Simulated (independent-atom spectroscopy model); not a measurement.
Calculated thin-foil intensities (RBEB ionisation, xraylib yields and rates) for an ideal detector. Only a fixed set of main lines is modelled (Kα, Kβ; from Sc Lℓ, Lη, Lα, Lβ1-4,6,15, Lγ1-3; from Gd Mα and Mβ, which are rough), and Siegbahn partners within 80 eV are merged at their weighted mean. Lines under 0.5 % are left out. Conditions: 60 keV beam, spectrum up to 40 keV.

Q: Which composition gives this spectrum?

```
energy (keV)  relative intensity
       2.253                 3.8
       2.382                 1.1
       2.558               100.0
       2.683                36.0
       2.755                 8.2
       2.763                0.68
       2.836                 5.5
       2.965                 2.0
       3.181                 1.4
       4.993                 1.5
       5.633                38.1
       6.196                 2.5
       6.206                16.6
       6.317                 3.6
       6.587                 6.4
       7.183                 2.8
       7.482                 1.4
      19.150                 7.2
      19.279                13.7
      21.649                 3.6
      22.074                0.59
```

In this model the signal per atom, relative to the largest, is 1.00 for the peak at 2.558, 0.763 for the peak at 5.633.

A. Sm₅Ru₂
B. SmRu₂
C. Sm₂Ru
D. Sm₃Ru

A: B. Assignments: 2.253 Ru Lℓ, 2.382 Ru Lη, 2.558 Ru Lα1,2, 2.683 Ru Lβ1, 2.755 Ru Lβ3,4, 2.763 Ru Lβ6, 2.836 Ru Lβ2,15, 2.965 Ru Lγ1, 3.181 Ru Lγ2,3, 4.993 Sm Lℓ, 5.633 Sm Lα1,2, 6.196 Sm Lβ4, 6.206 Sm Lβ1, 6.317 Sm Lβ3, 6.587 Sm Lβ2,15, 7.183 Sm Lγ1, 7.482 Sm Lγ2,3, 19.150 Ru Kα2, 19.279 Ru Kα1, 21.649 Ru Kβ1,3, 22.074 Ru Kβ2. Intensity over signal per atom gives Ru 100.0/1.00 ≈ 100, Sm 38.1/0.763 ≈ 50, in the ratio 2 : 1.
